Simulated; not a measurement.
NiO: collinear spin orders tried at one geometry (relaxed with PBEsol), each a single point (k-mesh 11×11×8 for A, 13×13×13 for B, 14×14×14 for C) and none checked for lower states; spin gives the starting moment in μB.

A:
```yaml
crystal:
  lattice:
    - [2.90731, 0.00000, 0.00000]
    - [0.00000, 2.90731, 0.00000]
    - [0.00000, 0.00000, 4.11156]
  atoms:
    - { symbol: O, position: [0.00000, 0.00000, 0.00000], spin: 0.2 }
    - { symbol: Ni, position: [0.00000, 0.00000, 0.50000], spin: 0.9 }
    - { symbol: O, position: [0.50000, 0.50000, 0.50000], spin: -0.2 }
    - { symbol: Ni, position: [0.50000, 0.50000, 0.00000], spin: -0.9 }
```

B:
```yaml
crystal:
  lattice:
    - [1.45366, 0.83927, 4.74762]
    - [-1.45366, 0.83927, 4.74762]
    - [0.00000, -1.67854, 4.74762]
  atoms:
    - { symbol: O, position: [0.00000, 0.00000, 0.00000], spin: 0.2 }
    - { symbol: Ni, position: [0.75000, 0.75000, 0.75000], spin: 0.9 }
    - { symbol: O, position: [0.50000, 0.50000, 0.50000], spin: -0.2 }
    - { symbol: Ni, position: [0.25000, 0.25000, 0.25000], spin: -0.9 }
```

C:
```yaml
crystal:
  lattice:
    - [0.00000, 2.05578, 2.05578]
    - [2.05578, 0.00000, 2.05578]
    - [2.05578, 2.05578, 0.00000]
  atoms:
    - { symbol: O, position: [0.00000, 0.00000, 0.00000], spin: 0.2 }
    - { symbol: Ni, position: [0.50000, 0.50000, 0.50000], spin: 0.9 }
```

Q: Put the candidates in order of energy, lowest first, for plane-wave PAW r²SCAN.

A: B (0 meV/atom), C (95 meV/atom), A (110 meV/atom)

Largest site moments (Löwdin): A 1.65, B 1.53, C 1.63 μB.

Space group Fm-3m (rock salt). All three orders were run in the undistorted cubic structure. The runs shown start from the moments given; the last run of the workflow is antiferromagnetic, chosen from 3 collinear starts compared with r²SCAN (ties went to the first, and starts can fall back to one state), not a proven ground state. Textbook magnetic order: antiferromagnetic.

Potentials: the later of the program's two PAW sets.
